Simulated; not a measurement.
Theory: DFT PBE, scalar-relativistic, plane waves, PAW.

Settings: cutoff 420 eV, Γ-centred mesh 9×9×4 on the computed 5-atom cell, Gaussian smearing of 0.02 eV; no spin polarisation.

```
Ba Mg N
1.0
     3.74854    0.13631    0.14909
    -1.75622    3.31449   -0.14908
     0.27023   -0.15599    6.72346
Ba Mg N
1 2 2
Direct
  0.00000 0.00000 0.50000
  0.66473 0.33527 0.11658
  0.33527 0.66473 0.88342
  0.66539 0.33461 0.79718
  0.33461 0.66539 0.20282
```

Question: Is this geometry at equilibrium? Which atom feels the largest force?

Answer: It isn't. Atom 4 (N) feels (0.36, -0.21, -0.27) eV/Å, 0.502 eV/Å in size, and symmetry-related atoms feel the same size.

Question: Give all forces and the stress.

Answer:
```csv
atom,Fx,Fy,Fz
Ba1,0.000,0.000,0.000
Mg2,0.043,-0.025,0.253
Mg3,-0.043,0.025,-0.253
N4,0.365,-0.211,-0.274
N5,-0.365,0.211,0.274
```
Stress (GPa, compression positive):
```
-1.52 -2.70 -4.61
-2.70 -4.64  2.66
-4.61  2.66 -0.38
```

The PBE single point behind this (5 atoms in its input) took 17 s of wall time on one thread (processor not recorded). The program was a development build.
